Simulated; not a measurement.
Total density of states per atom from PBE in a plane-wave PAW code, in 0.25 eV bins, energy from the Fermi level:

```tsv
E (eV)	states/eV/atom
-7.85	0.00
-7.60	0.02
-7.35	0.04
-7.10	0.05
-6.85	0.07
-6.60	0.09
-6.35	0.11
-6.10	0.17
-5.85	0.38
-5.60	0.84
-5.35	1.23
-5.10	1.53
-4.85	1.59
-4.60	1.66
-4.35	1.62
-4.10	1.56
-3.85	1.52
-3.60	1.46
-3.35	1.17
-3.10	1.03
-2.85	1.35
-2.60	1.53
-2.35	1.40
-2.10	1.15
-1.85	1.01
-1.60	1.06
-1.35	1.11
-1.10	1.16
-0.85	1.28
-0.60	1.47
-0.35	2.09
-0.10	1.40
0.15	1.33
0.40	1.62
0.65	1.52
0.90	1.26
1.15	1.12
1.40	1.12
1.65	1.05
1.90	0.87
2.15	0.47
2.40	0.28
2.65	0.25
2.90	0.25
3.15	0.25
3.40	0.25
3.65	0.25
3.90	0.25
4.15	0.25
4.40	0.25
4.65	0.24
```

### Question
Which of these materials gives this?
A) BAs, P6_222 (B on 3d, As on 3c)
B) Ru, body-centred tetragonal
C) AlN, rock salt
D) SiRu, P2_13 (Si on 4a, Ru on 4a)

### Answer
B, Ru, body-centred tetragonal. Within 0.5 eV of the Fermi level: Ru 4d 95 %. Projections are on Löwdin-orthogonalised atomic valence shells; empty p or d shells of many metals are not among them.

Space group I4/mmm (body-centred tetragonal). The start of the workflow was typed in or built on a structure type; neither database checked (COD, Materials Project) lists it. It is not the phase usual at ambient conditions (space group No. 194). The cell was relaxed with PBE under the symmetry of its start; its stability against distortions is not shown here. The final state is ferromagnetic, chosen from 2 collinear starts compared on coarse meshes (ties went to the first, and starts can fall back to one state), not a proven ground state. Spin–orbit coupling is left out wherever it is not named.

Potentials: the earlier of the program's two PAW sets.
